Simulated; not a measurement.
Given:

MgSe (wurtzite)

```xyz
4
Lattice="4.2201 0.0000 0.0000 -2.1100 3.6547 0.0000 0.0000 0.0000 6.7830" Properties=species:S:1:pos:R:3 pbc="T T T"
Mg     2.1100     1.2182     3.3753
Mg     0.0000     2.4365     6.7668
Se     2.1100     1.2182     5.9514
Se     0.0000     2.4365     2.5599
```

This relaxed cell (volume V₀) is scaled evenly in all directions, its shape held. The atoms relax within the cell's symmetry.

Calculation: PBEsol (plane waves to 420 eV, PAW, scalar-relativistic). k mesh 9×9×5 (Γ-centred), Fermi-Dirac smearing 0.05 eV. The energy includes the smearing's −TS. Compression counts positive. With the shape held, the modulus is that of even scaling; a crystal free to change shape is softer. MgSe was relaxed with its symmetry unable to fall. This structure of MgSe comes from the Materials Project and wasn't matched to a measured cell, so whether it has been observed is unchecked; the measured ambient cells at hand have space group No. 225. The zero of ΔE is the relaxed starting cell.

The scan covers V/V₀ from 0.900 to 1.100 in 11 points.

Q: What is ΔE at V/V₀ = 0.900?

A: 46.4 meV/atom.

Q: What pressure does the cell carry at V/V₀ = 0.900?

A: 6.21 GPa.

Q: What is ΔE at V/V₀ = 1.100?

A: 32.9 meV/atom.

(Under strain, the slope of the energy per volume gives the stress and its curvature an elastic modulus.)
